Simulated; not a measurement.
In DFT-PBE with PAW potentials, ZrGeTe in the tetragonal phase (P4/nmm; Ge on 2a, Te on 2c, Zr on 2c) relaxes to a = 3.887 Å, c = 8.752 Å. Against the elements it lies at -0.79 eV/atom, with no fitted shifts.

Electronic character: metallic (no gap).

The workflow started from an entry of the Crystallography Open Database (COD). Whether it is the stable phase at ambient conditions was not checked. Symmetry was held in the PBE relaxation; whether a distortion lowers the energy is not shown. No spin polarisation was allowed. The references are the lowest solids computed at this level, not always the standard phases. Scalar-relativistic: spin–orbit coupling is off unless named, which matters more the heavier the elements.

Potentials: the later of the program's two PAW sets.
